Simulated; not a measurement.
Input:

Input:
```yaml
crystal:
  lattice:
    - [6.3780662906, 0.0, 0.0]
    - [0.0, 6.3780662906, 0.0]
    - [0.0, 0.0, 6.3780662906]
  atoms:
    - { symbol: Tb, position: [0.5, 0.5, 0.0] }
    - { symbol: Tb, position: [0.0, 0.5, 0.5] }
    - { symbol: Tb, position: [0.5, 0.0, 0.5] }
    - { symbol: Ga, position: [0.5, 0.5, 0.5] }
    - { symbol: Ga, position: [0.2092464287, 0.2092464287, 0.7907535713] }
    - { symbol: Ga, position: [0.7907535713, 0.7907535713, 0.2092464287] }
    - { symbol: Ga, position: [0.7907535713, 0.2092464287, 0.7907535713] }
    - { symbol: Ga, position: [0.2092464287, 0.7907535713, 0.2092464287] }
    - { symbol: Ga, position: [0.7907535713, 0.7907535713, 0.7907535713] }
    - { symbol: Ga, position: [0.2092464287, 0.2092464287, 0.2092464287] }
    - { symbol: Ga, position: [0.2092464287, 0.7907535713, 0.7907535713] }
    - { symbol: Ga, position: [0.7907535713, 0.2092464287, 0.2092464287] }
    - { symbol: Ru, position: [0.0, 0.0, 0.5] }
    - { symbol: Ru, position: [0.5, 0.0, 0.0] }
    - { symbol: Ru, position: [0.0, 0.5, 0.0] }
kpoints:
  mp_grid: { grid: [7, 7, 7] }
hamiltonian:
  xc: r2scan
  pseudopotentials: { kind: paw }
magnetization: { spin_polarized: true }
scf:
  occupations: { method: gaussian, width: 0.1 }
relax:
  f_tol: 0.01
  max_steps: 60
  cell: { stress_tol: 0.015 }
output: { eigenvalues: true, populations: true }
```

Output (shortened):

```
Tb: projections on atomic orbitals take those of the free atom [Kr 4d10] 4f9 5s2 5p6 5d0 6s2, of charge +0.00 (hamiltonian.pseudopotentials.projection_atoms) …
Pseudopotential: Tb, paw, valence charge 19
Pseudopotential: Ga, paw, valence charge 13
Pseudopotential: Ru, paw, valence charge 16
Functional definition: r2SCAN
Crystal: 15 atoms, lattice volume = 259.458 Å³
Basis set: ecut = 500 eV, 6619 PW (Γ), exchange–correlation on 192×192×192 points (64 copies of the dense FFT grid, shifted against one another)
Bands: 145, of which v1, the nominal top of the filled ones, is band 111 counted from 1 (110 counted from 0)
Symmetry: 48 space group operations
Space group: Pm-3m (ITA 221), of the structure as read, at distance tolerance 6.4e-5 Å
k-points: 20 of 343
Mixer restart at iter 1: flushing history
spin=Collinear: Kerker preconditioning applied to the charge; magnetization (m = ρ↑ − ρ↓) channel mixes plain (no charge-response kernel on spin).
Mixer restart at iter 6: flushing history
Mixer restart at iter 17: flushing history
Mixer restart at iter 18: flushing history
Mixer restart at iter 19: flushing history
SCF 1 converged in 25 iterations: F = -81664.904218 eV  dr2 = 2.38e-8
relax step   1: F+E_penalty+E_count = -81664.90421767 eV  Δ(F+E_penalty+E_count) = +0.000e0 eV  max|allowed force component| = 1.589e-2 eV/Å  Δτ_max = 0.0000 Å  P = +0.024 GPa  Ω = 259.458 Å³  (25 SCF iters, dr2 threshold 1.00e-7 eV, accepted)
Crystal: 15 atoms, lattice volume = 259.287 Å³
Starting moments: …; this step starts from the density that it was given
spin=Collinear: Kerker preconditioning applied to the charge; magnetization (m = ρ↑ − ρ↓) channel mixes plain (no charge-response kernel on spin).
SCF 2 converged in 16 iterations: F = -81664.904677 eV  dr2 = 1.44e-9
relax step   2: F+E_penalty+E_count = -81664.90467696 eV  Δ(F+E_penalty+E_count) = -4.593e-4 eV  max|allowed force component| = 5.517e-4 eV/Å  Δτ_max = 0.0040 Å  P = +0.063 GPa  Ω = 259.287 Å³  energy of the carried Pulay correction = +8.383e-5 eV  (16 SCF …
Crystal: 15 atoms, lattice volume = 259.476 Å³
spin=Collinear: Kerker preconditioning applied to the charge; magnetization (m = ρ↑ − ρ↓) channel mixes plain (no charge-response kernel on spin).
SCF 3 converged in 14 iterations: F = -81664.904609 eV  dr2 = 5.07e-9
relax step   3: F+E_penalty+E_count = -81664.90460910 eV  Δ(F+E_penalty+E_count) = +6.786e-5 eV  max|allowed force component| = 4.688e-4 eV/Å  Δτ_max = 0.0002 Å  P = -0.024 GPa  Ω = 259.476 Å³  energy of the carried Pulay correction = -8.652e-6 eV  (14 SCF …
Crystal: 15 atoms, lattice volume = 259.425 Å³
spin=Collinear: Kerker preconditioning applied to the charge; magnetization (m = ρ↑ − ρ↓) channel mixes plain (no charge-response kernel on spin).
SCF 4 converged in 13 iterations: F = -81664.904638 eV  dr2 = 1.20e-9
relax step   4: F+E_penalty+E_count = -81664.90463800 eV  Δ(F+E_penalty+E_count) = -2.890e-5 eV  max|allowed force component| = 7.281e-5 eV/Å  Δτ_max = 0.0001 Å  P = +0.001 GPa  Ω = 259.425 Å³  energy of the carried Pulay correction = +1.630e-5 eV  (13 SCF …
Crystal: 15 atoms, lattice volume = 259.425 Å³
spin=Collinear: Kerker preconditioning applied to the charge; magnetization (m = ρ↑ − ρ↓) channel mixes plain (no charge-response kernel on spin).
SCF 5 converged in 17 iterations: F = -81664.904572 eV  dr2 = 2.56e-12
relax step   5: F+E_penalty+E_count = -81664.90457249 eV  Δ(F+E_penalty+E_count) = +6.551e-5 eV  max|allowed force component| = 7.131e-5 eV/Å  Δτ_max = 0.0000 Å  P = +0.001 GPa  Ω = 259.425 Å³  stress off target by 5.89e-4 GPa  SCF on the basis re-selected at …
the relaxation's final electronic state is not compared with the one that a single-point calculation of its input finds at the relaxed geometry …
SCF converged after 17 iterations
Stability not checked (another_mixer)
Magnetization: 18.1920 μB (120.0960 up, 101.9040 down)
Absolute magnetization: 18.7229 μB (∫|ρ↑−ρ↓|, with the PAW one-centre terms)
Spin contamination: 0.2643 ħ² per cell (⟨S²⟩ above its minimum at these occupations)
Per-site moments (μB) at R_I (Å): [(6.027267978269467, 1.2130744009232617), (6.027267978269464, 1.2130744009232617), (6.027267978269462, 1.2130744009232617), (-0.016459985091839158, 1.315419883693132), (-0.013487316727965633, 1.0916919458745171), …
Free energy (F): -81664.904572 eV
Harris-Foulkes:  -81664.904572 eV  (|F-HF|=0.00e0)
Internal energy: -81664.875418 eV  (E = F + TS)
E sigma→0 (E₀):  -81664.889995 eV
Entropy (-TS):   -0.029155 eV (-1.944 meV/atom)
Fermi energy:    14.588996 eV
--- Per-component energies (eV) ---
  E_band       = -356.015352
  E_kinetic    = 3667.781418
  E_local      = -27281.821192  (includes V_loc(G=0)·N_el)
  E_nonlocal   = 6809.540399
  E_hartree    = 11832.386599
  E_xc         = -1673.344406
  E_vxc        = -2042.918809  (∫ρ·V_xc dr)
  E_paw        = -48644.703270  (= ΣΔE_a)
  E_vpaw       = -5299.078903  (= ΣTr[D̂ρ^β])
  E_aug_tail   = -0.000144  (compensation charges beyond the density's cutoff)
  E_vtau       = 125.708721  (kinetic-family band-sum trace: ∫τ·v_τ [+ j·A + Jᵃ·Aᵃ] dr)
  E_ewald      = -26369.160804
  E_core_change = -5.554017  (= ΣΔE_core)
  E_smearing   = -0.029155  (= −TS)
  E_closure    = 0.000000  (closes the sum)
  Σ components = -81664.904572   (vs F -81664.904572, Δ=0.00e0)
--- Forces (eV/Å), atoms counted from 1 ---
  atom   1  Tb     0.00000000     0.00000000     0.00000000
  atom   2  Tb     0.00000000     0.00000000     0.00000000
  atom   3  Tb     0.00000000     0.00000000     0.00000000
  atom   4  Ga     0.00000000     0.00000000     0.00000000
  atom   5  Ga     0.00007131     0.00007131    -0.00007131
  atom   6  Ga    -0.00007131    -0.00007131     0.00007131
  atom   7  Ga    -0.00007131     0.00007131    -0.00007131
  atom   8  Ga     0.00007131    -0.00007131     0.00007131
  atom   9  Ga    -0.00007131    -0.00007131    -0.00007131
  atom  10  Ga     0.00007131     0.00007131     0.00007131
  atom  11  Ga     0.00007131    -0.00007131    -0.00007131
  atom  12  Ga    -0.00007131     0.00007131     0.00007131
  atom  13  Ru     0.00000000     0.00000000     0.00000000
  atom  14  Ru     0.00000000     0.00000000     0.00000000
  atom  15  Ru     0.00000000     0.00000000     0.00000000
  max |Σ_I F_I| component: 4.24e-18 eV/Å
--- Stress (GPa, compression-positive) ---
        0.000589       0.000000       0.000000
        0.000000       0.000589       0.000000
        0.000000       0.000000       0.000589
  P = ⅓ Tr σ = 0.0006 GPa (0.006 kbar)
--- Band table (eV; the first three rows and the last of 40) ---
  k-point 0 ↑: bands = ["-59.6211", "-59.6210", "-59.6210", "-33.3911", "-33.3884", "-33.3884", "-28.9505", "-28.9505", "-28.9505", "-28.8412", "-28.8412", "-28.8412", "-28.8406", "-28.8406", "-28.8406", "-9.3748", "-9.3748", "-9.3748", "-9.3027", "-9.3027", …
  k-point 1 ↑: bands = ["-59.6211", "-59.6210", "-59.6210", "-33.3910", "-33.3885", "-33.3885", "-28.9505", "-28.9505", "-28.9505", "-28.8412", "-28.8412", "-28.8411", "-28.8406", "-28.8406", "-28.8404", "-9.3735", "-9.3735", "-9.3732", "-9.3043", "-9.3042", …
  k-point 2 ↑: bands = ["-59.6211", "-59.6210", "-59.6210", "-33.3908", "-33.3889", "-33.3886", "-28.9505", "-28.9505", "-28.9505", "-28.8411", "-28.8411", "-28.8407", "-28.8407", "-28.8407", "-28.8400", "-9.3704", "-9.3704", "-9.3687", "-9.3144", "-9.3081", …
  k-point 19 ↓: bands = ["-59.5752", "-59.5752", "-59.5752", "-30.2020", "-30.2018", "-30.2018", "-28.9498", "-28.9466", "-28.9466", "-28.7669", "-28.7669", "-28.7669", "-28.7646", "-28.7646", "-28.7646", "-7.2716", "-7.1844", "-7.1835", "-7.1835", "-7.1606", …
--- Relaxed structure (4 steps of the walk, 4 accepted, 1 SCFs on fresh bases) ---
  F+E_penalty+E_count = -81664.90457249 eV   max|allowed force component| = 7.131e-5 eV/Å   (the final SCF, on the basis selected at the relaxed cell)
  cell:  # Å, volume = 259.4247 Å³
    - [6.377793375481851, 0.0, 0.0]
    - [0.0, 6.377793375481851, 0.0]
    - [0.0, 0.0, 6.377793375481851]
  atoms:
    - { symbol: Tb, position: [0.5, 0.5, 0.0] }
    - { symbol: Tb, position: [0.0, 0.5, 0.5] }
    - { symbol: Tb, position: [0.5, 0.0, 0.5] }
    - { symbol: Ga, position: [0.5, 0.5, 0.5] }
    - { symbol: Ga, position: [0.20958021257348997, 0.20958021257348997, 0.7904197874265101] }
    - { symbol: Ga, position: [0.7904197874265101, 0.7904197874265101, 0.20958021257348997] }
    - { symbol: Ga, position: [0.7904197874265101, 0.20958021257348997, 0.7904197874265101] }
    - { symbol: Ga, position: [0.20958021257348997, 0.7904197874265101, 0.20958021257348997] }
    - { symbol: Ga, position: [0.7904197874265101, 0.7904197874265101, 0.7904197874265101] }
    - { symbol: Ga, position: [0.20958021257348997, 0.20958021257348997, 0.20958021257348997] }
    - { symbol: Ga, position: [0.20958021257348997, 0.7904197874265101, 0.7904197874265101] }
    - { symbol: Ga, position: [0.7904197874265101, 0.20958021257348997, 0.20958021257348997] }
    - { symbol: Ru, position: [0.0, 0.0, 0.5] }
    - { symbol: Ru, position: [0.5, 0.0, 0.0] }
    - { symbol: Ru, position: [0.0, 0.5, 0.0] }
--- Löwdin populations: 15 sites ---
  site symbol       q [e]    m [muB]
     0     Tb     19.0759     6.0144
     1     Tb     19.0759     6.0144
     2     Tb     19.0759     6.0144
     3     Ga     12.9627    -0.0169
     4     Ga     13.0179    -0.0141
     5     Ga     13.0179    -0.0141
     6     Ga     13.0179    -0.0141
     7     Ga     13.0179    -0.0141
     8     Ga     13.0179    -0.0141
     9     Ga     13.0179    -0.0141
    10     Ga     13.0179    -0.0141
    11     Ga     13.0179    -0.0141
    12     Ru     15.7583     0.0568
    13     Ru     15.7583     0.0568
    14     Ru     15.7583     0.0568
  spilling = 0.001764 (of n_electrons = 222.000000)
```

Cost: around 22 core-minutes (rough) on shared cores.

The first step of the workflow began from a Materials Project structure, measured or hypothetical; the Crystallography Open Database copy checked does not list it. Its standing as an ambient phase is unchecked. The cell was relaxed with r²SCAN under the symmetry of its start; whether a distortion lowers the energy is not shown. The run started spin-polarised, from site moments left out of the input above, and ended ferromagnetic, the only order run, not a proven ground state. The 4f shell is in the valence, and the state reached may lie above the lowest one. No Hubbard U is applied. Scalar-relativistic: spin–orbit coupling is off unless named, which matters more the heavier the elements.

Potentials: the later of the program's two PAW sets.

The program is a plane-wave DFT code.
